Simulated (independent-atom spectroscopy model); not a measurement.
**X-ray reflectivity of In / CdTe / GaAs**

Model calculation of the specular X-ray reflectivity by Parratt recursion with Névot-Croce roughness and Henke factors; no beam divergence or background; θ is the grazing angle of incidence, not 2θ. Photon energy 8047.8 eV; layers from the top.

```
layer  density (g/cm³)  thickness (nm)  roughness of its top (nm)
   In             7.16            8.11                       0.35
 CdTe             5.55            7.52                       0.21
 GaAs             5.32       substrate                       0.61
```

(θ (°), log₁₀ R): (0.100, -0.03), (0.150, -0.04), (0.200, -0.06), (0.250, -0.09), (0.300, -0.17), (0.350, -0.42), (0.400, -0.70), (0.450, -1.05), (0.500, -1.40), (0.550, -1.72), (0.600, -2.05), (0.650, -2.37), (0.700, -2.50), (0.750, -2.45), (0.800, -2.42), (0.850, -2.48), (0.900, -2.61), (0.950, -2.79), (1.000, -2.99), (1.050, -3.18), (1.100, -3.38), (1.150, -3.56), (1.200, -3.62), (1.250, -3.55), (1.300, -3.47), (1.350, -3.45), (1.400, -3.51), (1.450, -3.63), (1.500, -3.80), (1.550, -4.00), (1.600, -4.20), (1.650, -4.37), (1.700, -4.45), (1.750, -4.41), (1.800, -4.31), (1.850, -4.23), (1.900, -4.22), (1.950, -4.27), (2.000, -4.39), (2.050, -4.57), (2.100, -4.80), (2.150, -5.03), (2.200, -5.20), (2.250, -5.19), (2.300, -5.08), (2.350, -4.96), (2.400, -4.89), (2.450, -4.88), (2.500, -4.94), (2.550, -5.07)

The reflectivity stays below one half from 0.35° on. Away from its ends the grid shows 4 minima deeper than 0.02 in log₁₀ R, and log₁₀ R is -5.1 at 2.55°.
